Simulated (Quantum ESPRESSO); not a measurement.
**Electric field gradients in CsPbClF$_{2}$ (changed cell)**

```yaml
crystal:
  lattice:
    - [4.91453, 0.00000, 0.00000]
    - [0.00000, 5.79917, 0.00000]
    - [0.00000, 0.00000, 4.91453]
  atoms:
    - { symbol: Cs, position: [0.50000, 0.50000, 0.50000] }
    - { symbol: Pb, position: [0.00000, 0.00000, 0.00000] }
    - { symbol: Cl, position: [0.00000, 0.50000, 0.00000] }
    - { symbol: F, position: [0.50000, 0.00000, 0.00000] }
    - { symbol: F, position: [0.00000, 0.00000, 0.50000] }
```
The cell was made here from a computed Materials Project entry: one of 3 F replaced by Cl, cell and atoms relaxed (PBE without dispersion, pw.x of a modified build of Quantum ESPRESSO, symmetry kept). The parent is CsPbF3 in Pm-3m; whether this form has been observed was not checked. The swapped cell is a model, not a known phase. Stability against distortions was not tested.

Computed: field gradients by PBE PAW (JTH datasets; density from pw.x of Quantum ESPRESSO, gradients reconstructed from it by a script), 25 Ha, k-mesh 5×5×5 through Γ.

```tsv
site	site symmetry	Vzz (a.u.)	η_Q	∣C_Q∣ (MHz)
Cs (atom 1)	4/mmm	0.403	0.00	0.32 (¹³³Cs)
Pb (atom 2)	4/mmm	0.135	0.00	–
Cl (atom 3)	4/mmm	0.672	0.00	12.9 (³⁵Cl)
F (atoms 4, 5)	mmm	0.605	0.17	–
```

Quadrupole moments taken as inputs (sizes, barn, from the tables of PySCF and pymatgen): ¹³³Cs 0.00343, ³⁵Cl 0.0817.

Principal values are ordered |Vxx| ≤ |Vyy| ≤ |Vzz|, η = (Vxx − Vyy)/Vzz, and C_Q = eQVzz/h is given by its size. Cores are frozen. Against all-electron runs on small test molecules, this scheme's |Vzz| missed by −3 to −9 % on Cl, −6 to +4 % (−29 % in KF) on F. Cs, Pb had no test against all-electron runs. Spin–orbit coupling is left out, a limit on Cs, Pb. Static lattice: thermal averaging is not included.
